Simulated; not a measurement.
# Profile along the Cd–Te line in CdTe (wurtzite)

CdTe (wurtzite)

```
CELL_PARAMETERS angstrom
      4.63154     0.00000     0.00000
     -2.31577     4.01103     0.00000
      0.00000     0.00000     7.59565
ATOMIC_POSITIONS crystal
  Cd 0.33333 0.66667 0.00028
  Cd 0.66667 0.33333 0.50028
  Te 0.33333 0.66667 0.37472
  Te 0.66667 0.33333 0.87472
```

Fields along a shortest Cd–Te line of a (1 -1 0 0) plane (2.84 Å), from Cd to Te, interpolated on the slice's grid (step about 0.3 Å). These are r2SCAN (plane waves to 500 eV, PAW, scalar-relativistic) values and carry that method's errors. k mesh 8×8×5. These are valence fields of a PAW run, semicore shells included where kept as valence: close to a nucleus they are smooth pseudo fields. CdTe was relaxed with its symmetry unable to fall. Spin-orbit coupling is left out, though Te is heavy. This structure of CdTe comes from the Materials Project and wasn't matched to a measured cell, so whether it has been observed is unchecked; the measured ambient cells at hand have space group No. 216.

```json
[
 {"distance from Cd (Å)": "0.00", "valence electron density (e/Å³)": "24.65", "electron localisation function": "x", "density of the highest valence band (e/Å³)": "0.001", "density of the lowest conduction band (e/Å³)": "0.104"},
 {"distance from Cd (Å)": "0.14", "valence electron density (e/Å³)": "24.35", "electron localisation function": "x", "density of the highest valence band (e/Å³)": "0.003", "density of the lowest conduction band (e/Å³)": "0.101"},
 {"distance from Cd (Å)": "0.28", "valence electron density (e/Å³)": "18.91", "electron localisation function": "x", "density of the highest valence band (e/Å³)": "0.010", "density of the lowest conduction band (e/Å³)": "0.052"},
 {"distance from Cd (Å)": "0.43", "valence electron density (e/Å³)": "12.41", "electron localisation function": "x", "density of the highest valence band (e/Å³)": "0.013", "density of the lowest conduction band (e/Å³)": "0.009"},
 {"distance from Cd (Å)": "0.57", "valence electron density (e/Å³)": "6.86", "electron localisation function": "0.54", "density of the highest valence band (e/Å³)": "0.009", "density of the lowest conduction band (e/Å³)": "0.004"},
 {"distance from Cd (Å)": "0.71", "valence electron density (e/Å³)": "3.17", "electron localisation function": "0.43", "density of the highest valence band (e/Å³)": "0.003", "density of the lowest conduction band (e/Å³)": "0.018"},
 {"distance from Cd (Å)": "0.85", "valence electron density (e/Å³)": "1.32", "electron localisation function": "0.30", "density of the highest valence band (e/Å³)": "0.003", "density of the lowest conduction band (e/Å³)": "0.031"},
 {"distance from Cd (Å)": "0.99", "valence electron density (e/Å³)": "0.62", "electron localisation function": "0.20", "density of the highest valence band (e/Å³)": "0.006", "density of the lowest conduction band (e/Å³)": "0.033"},
 {"distance from Cd (Å)": "1.14", "valence electron density (e/Å³)": "0.38", "electron localisation function": "0.20", "density of the highest valence band (e/Å³)": "0.016", "density of the lowest conduction band (e/Å³)": "0.025"},
 {"distance from Cd (Å)": "1.28", "valence electron density (e/Å³)": "0.32", "electron localisation function": "0.28", "density of the highest valence band (e/Å³)": "0.027", "density of the lowest conduction band (e/Å³)": "0.015"},
 {"distance from Cd (Å)": "1.42", "valence electron density (e/Å³)": "0.33", "electron localisation function": "0.52", "density of the highest valence band (e/Å³)": "0.039", "density of the lowest conduction band (e/Å³)": "0.007"},
 {"distance from Cd (Å)": "1.56", "valence electron density (e/Å³)": "0.40", "electron localisation function": "0.65", "density of the highest valence band (e/Å³)": "0.052", "density of the lowest conduction band (e/Å³)": "0.005"},
 {"distance from Cd (Å)": "1.70", "valence electron density (e/Å³)": "0.51", "electron localisation function": "0.65", "density of the highest valence band (e/Å³)": "0.065", "density of the lowest conduction band (e/Å³)": "0.006"},
 {"distance from Cd (Å)": "1.85", "valence electron density (e/Å³)": "0.66", "electron localisation function": "0.60", "density of the highest valence band (e/Å³)": "0.069", "density of the lowest conduction band (e/Å³)": "0.014"},
 {"distance from Cd (Å)": "1.99", "valence electron density (e/Å³)": "0.97", "electron localisation function": "0.50", "density of the highest valence band (e/Å³)": "0.069", "density of the lowest conduction band (e/Å³)": "0.024"},
 {"distance from Cd (Å)": "2.13", "valence electron density (e/Å³)": "1.97", "electron localisation function": "0.34", "density of the highest valence band (e/Å³)": "0.052", "density of the lowest conduction band (e/Å³)": "0.032"},
 {"distance from Cd (Å)": "2.27", "valence electron density (e/Å³)": "4.58", "electron localisation function": "0.17", "density of the highest valence band (e/Å³)": "0.027", "density of the lowest conduction band (e/Å³)": "0.032"},
 {"distance from Cd (Å)": "2.41", "valence electron density (e/Å³)": "8.69", "electron localisation function": "x", "density of the highest valence band (e/Å³)": "0.009", "density of the lowest conduction band (e/Å³)": "0.025"},
 {"distance from Cd (Å)": "2.56", "valence electron density (e/Å³)": "12.92", "electron localisation function": "x", "density of the highest valence band (e/Å³)": "0.001", "density of the lowest conduction band (e/Å³)": "0.015"},
 {"distance from Cd (Å)": "2.70", "valence electron density (e/Å³)": "16.27", "electron localisation function": "x", "density of the highest valence band (e/Å³)": "0.000", "density of the lowest conduction band (e/Å³)": "0.009"},
 {"distance from Cd (Å)": "2.84", "valence electron density (e/Å³)": "17.59", "electron localisation function": "x", "density of the highest valence band (e/Å³)": "0.000", "density of the lowest conduction band (e/Å³)": "0.008"}
]
```

x: too close to a nucleus for the ELF to mean much. Band densities are of whole bands, smooth part only.

Density on the Cd–Te line (2.84 Å) at its density minimum, 1.3 Å from Cd: 0.32 e/Å³. The ELF rises steeply there, from 0.28 at 1.28 Å to 0.52 at 1.42 Å from Cd. ELF maximum in the middle third of the Cd–Te line: 0.65, 1.6 Å from Cd.
